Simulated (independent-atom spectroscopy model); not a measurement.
Calculated thin-foil intensities (RBEB ionisation, xraylib yields and rates) for an ideal detector. Only a fixed set of main lines is modelled (Kα, Kβ; from Sc Lℓ, Lη, Lα, Lβ1-4,6,15, Lγ1-3; from Gd Mα and Mβ, which are rough), and Siegbahn partners within 80 eV are merged at their weighted mean. Lines under 0.5 % are left out. Conditions: 80 keV beam, spectrum up to 40 keV.

Q: Every element of the compound shows at least one peak. Which elements are present, and in what ratio?

| energy (keV) | relative intensity |
| --- | --- |
| 0.392 | 45.3 |
| 1.582 | 4.0 |
| 1.649 | 1.5 |
| 1.806 | 100.0 |
| 1.872 | 42.9 |
| 1.902 | 0.59 |
| 1.943 | 5.9 |
| 2.196 | 0.75 |
| 2.905 | 1.1 |
| 3.286 | 30.7 |
| 3.487 | 12.0 |
| 3.559 | 3.1 |
| 3.714 | 3.4 |
| 3.922 | 1.3 |
| 4.160 | 0.59 |
| 14.142 | 42.8 |
| 15.832 | 6.8 |
| 16.085 | 0.87 |
| 24.002 | 1.9 |
| 24.210 | 3.6 |
| 27.263 | 1.0 |

In this model the signal per atom, relative to the largest, is 0.453 for the peak at 0.392, 1.00 for the peak at 1.806, 0.922 for the peak at 3.286.

A: Sr₃InN₃. Assignments: 0.392 N Kα1,2, 1.582 Sr Lℓ, 1.649 Sr Lη, 1.806 Sr Lα1,2, 1.872 Sr Lβ1, 1.902 Sr Lβ6, 1.943 Sr Lβ3,4, 2.196 Sr Lγ2,3, 2.905 In Lℓ, 3.286 In Lα1,2, 3.487 In Lβ1, 3.559 In Lβ3,4, 3.714 In Lβ2,15, 3.922 In Lγ1, 4.160 In Lγ2,3, 14.142 Sr Kα1,2, 15.832 Sr Kβ1,3, 16.085 Sr Kβ2, 24.002 In Kα2, 24.210 In Kα1, 27.263 In Kβ1,3. Intensity over signal per atom gives N 45.3/0.453 ≈ 100, Sr 100.0/1.00 ≈ 100, In 30.7/0.922 ≈ 33, in the ratio 3 : 3 : 1.
